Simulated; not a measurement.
CaSe:
```
CELL_PARAMETERS angstrom
      4.12050     0.00000     0.00000
      0.00000     4.12050     0.00000
      0.00000     0.00000    33.00000
ATOMIC_POSITIONS crystal
  Ca 0.00000 0.50000 0.45851
  Se 0.50000 0.00000 0.45204
  Se 0.00000 0.50000 0.54796
  Ca 0.50000 0.00000 0.54149
```
The layer is periodic in x and y and isolated along z.

Relaxed with PBE. Special points in fractions of this cell's reciprocal vectors: M (0.500, 0.500, 0.000); Γ (0.000, 0.000, 0.000); X (0.000, 0.500, 0.000).

List the band energies nearest the valence-band maximum at these points for PBE with spin–orbit coupling in a plane-wave PAW code.

In eV from the valence-band maximum; about four levels below and three above (degenerate sets whole), none deeper than 8.9 eV; points with the same levels are listed once.

```json
[
 {"k": "M", "below": "-0.71 -0.71 -0.71 -0.71", "above": "2.70 2.70 2.70 2.70"},
 {"k": "Γ", "below": "-0.23 -0.23 0.00 0.00", "above": "2.27 2.27 2.92 2.92"},
 {"k": "X", "below": "-0.92 -0.92 -0.92 -0.92", "above": "4.01 4.01 4.01 4.01"}
]
```

Space group P4/nmm (square). The layer was typed in or built on a layer type; whether it exists free-standing was not checked. Symmetry was held in the PBE relaxation; whether a distortion lowers the energy is not shown.

Potentials: the later of the program's two PAW sets.
